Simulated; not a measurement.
Phonons of CdI2-type RaF2

The computed numbers are results of PBEsol, scalar-relativistic (no spin polarisation) in a plane-wave PAW code at 600 eV, Gaussian smearing of 0.05 eV; PAW files: the program's generated set soft_2.

```
Ra F
1.0
     4.29108    0.00000    0.00000
    -2.14554    3.71618    0.00000
     0.00000    0.00000    6.12547
Ra F
1 2
Direct
  0.00000 0.00000 0.00000
  0.33333 0.66667 0.15789
  0.66667 0.33333 0.84211
```

This is a trial structure; measured cells of the compound in the Crystallography Open Database are in space group Fm-3m.

Force constants come from finite displacements in a 2×2×1 supercell (the unit cell's 6×6×4 k-mesh, folded to it); the long-range dipole term is not included. Masses typed (u): Ra 226.0. Points in reciprocal vectors of this cell: Γ = (0.000, 0.000, 0.000), M = (0.500, 0.000, 0.000), K = (0.333, 0.333, 0.000), A = (0.000, 0.000, 0.500), L = (0.500, 0.000, 0.500), H = (0.333, 0.333, 0.500).

The supercell isn't repeated along every axis, so wave vectors with a part along such an axis can't be had from it and are left out, and thermodynamic sums miss that dispersion.

Problem. Is the structure dynamically stable along this path, and where does the spectrum end?

Solution. Yes: no branch is imaginary beyond numerical noise. The highest frequency is 304 cm⁻¹, at M. Points that don't fit the supercell are interpolated. The crystal has a gap, so without the dipole term Γ lacks its LO–TO splitting and the top of the spectrum may be off. The lowest branch at M is only 11 cm⁻¹, so the structure is close to an instability there.

Frequencies at the named points (cm⁻¹, imaginary ones negative):
```tsv
point	ω (cm⁻¹)
Γ	0 0 0 171 184 184 205 230 230
M	11 59 100 164 181 193 201 205 304
K	11 93 93 166 166 187 235 235 269
```

Problem. What does the harmonic approximation give for the vibrational free energy, entropy and heat capacity?

Solution. Zero-point energy 28.9 meV/atom.
```json
{"T (K)": "100", "F_vib (meV/atom)": "19.5", "S (J/K per mole of atoms)": "17.5", "C_V (J/K per mole of atoms)": "16.2"}
{"T (K)": "200", "F_vib (meV/atom)": "-6.2", "S (J/K per mole of atoms)": "31.0", "C_V (J/K per mole of atoms)": "22.0"}
{"T (K)": "300", "F_vib (meV/atom)": "-43.4", "S (J/K per mole of atoms)": "40.3", "C_V (J/K per mole of atoms)": "23.5"}
{"T (K)": "400", "F_vib (meV/atom)": "-88.9", "S (J/K per mole of atoms)": "47.2", "C_V (J/K per mole of atoms)": "24.1"}
{"T (K)": "500", "F_vib (meV/atom)": "-140.7", "S (J/K per mole of atoms)": "52.6", "C_V (J/K per mole of atoms)": "24.4"}
{"T (K)": "600", "F_vib (meV/atom)": "-197.6", "S (J/K per mole of atoms)": "57.1", "C_V (J/K per mole of atoms)": "24.6"}
{"T (K)": "700", "F_vib (meV/atom)": "-258.7", "S (J/K per mole of atoms)": "60.8", "C_V (J/K per mole of atoms)": "24.7"}
{"T (K)": "800", "F_vib (meV/atom)": "-323.5", "S (J/K per mole of atoms)": "64.1", "C_V (J/K per mole of atoms)": "24.7"}
{"T (K)": "900", "F_vib (meV/atom)": "-391.5", "S (J/K per mole of atoms)": "67.1", "C_V (J/K per mole of atoms)": "24.8"}
{"T (K)": "1000", "F_vib (meV/atom)": "-462.4", "S (J/K per mole of atoms)": "69.7", "C_V (J/K per mole of atoms)": "24.8"}
```

The highest mode, 304 cm⁻¹, is worth 440 K. At 300 K the heat capacity has reached 94 % of the classical limit 3R = 24.9 J/K per mole of atoms: a mode at k_BT already holds 92 % of its classical share, and one at 1.5 k_BT 83 %.

It took about 4 core-minutes on a shared host.

For elements this heavy, spin–orbit coupling would shift levels and gaps; it isn't included here.
